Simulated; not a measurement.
Problem. ScF₃ (ReO3 type, space group No. 221) is relaxed with PBE in a plane-wave PAW code. What lattice parameters of the conventional cell result?

Solution. a = 4.063 Å.

Problem. Is it a metal or does it have a gap at this level?

Solution. A gap of 6.15 eV, indirect.

Space group Pm-3m (ReO3 type). The workflow started from a Materials Project entry (that database holds measured and hypothetical structures alike); the Crystallography Open Database files this formula in space group No. 221, but the cells were not matched. Whether it is the stable phase at ambient conditions was not checked. The cell was relaxed with PBE under the symmetry of its start; whether a distortion lowers the energy is not shown. No spin polarisation was allowed.

Potentials: the later of the program's two PAW sets.
